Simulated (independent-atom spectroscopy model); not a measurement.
**X-ray reflectivity of ZnSe / Ni / BN / ZrO₂ / InP**

Model calculation of the specular X-ray reflectivity by Parratt recursion with Névot-Croce roughness and Henke factors; no beam divergence or background; θ is the grazing angle of incidence, not 2θ. Photon energy 10000 eV; layers from the top.

```
layer  density (g/cm³)  thickness (nm)  roughness of its top (nm)
 ZnSe             5.21            3.45                       0.48
   Ni             8.87            42.3                       0.25
   BN             1.81              36                       0.53
 ZrO₂             5.07            5.69                       0.87
  InP             4.81       substrate                       0.73
```

| θ (°) | log₁₀ R |
| --- | --- |
| 0.06 | -0.02 |
| 0.07 | -0.02 |
| 0.08 | -0.02 |
| 0.09 | -0.02 |
| 0.1 | -0.03 |
| 0.11 | -0.03 |
| 0.12 | -0.03 |
| 0.13 | -0.04 |
| 0.14 | -0.04 |
| 0.15 | -0.04 |
| 0.16 | -0.05 |
| 0.17 | -0.05 |
| 0.18 | -0.06 |
| 0.19 | -0.06 |
| 0.2 | -0.07 |
| 0.21 | -0.07 |
| 0.22 | -0.08 |
| 0.23 | -0.08 |
| 0.24 | -0.09 |
| 0.25 | -0.10 |
| 0.26 | -0.11 |
| 0.27 | -0.13 |
| 0.28 | -0.14 |
| 0.29 | -0.17 |
| 0.3 | -0.19 |
| 0.31 | -0.23 |
| 0.32 | -0.29 |
| 0.33 | -0.39 |
| 0.34 | -0.54 |
| 0.35 | -0.69 |
| 0.36 | -0.86 |
| 0.37 | -1.10 |
| 0.38 | -1.16 |
| 0.39 | -1.20 |
| 0.4 | -1.44 |
| 0.41 | -1.71 |
| 0.42 | -1.78 |
| 0.43 | -1.76 |
| 0.44 | -1.70 |
| 0.45 | -1.85 |
| 0.46 | -2.45 |
| 0.47 | -2.90 |
| 0.48 | -2.23 |
| 0.49 | -2.13 |
| 0.5 | -2.34 |
| 0.51 | -2.70 |
| 0.52 | -3.19 |
| 0.53 | -4.67 |
| 0.54 | -3.18 |
| 0.55 | -2.71 |

The reflectivity stays below one half from 0.33° on. Away from its ends the grid shows 3 minima deeper than 0.02 in log₁₀ R, and log₁₀ R is -2.7 at 0.55°.
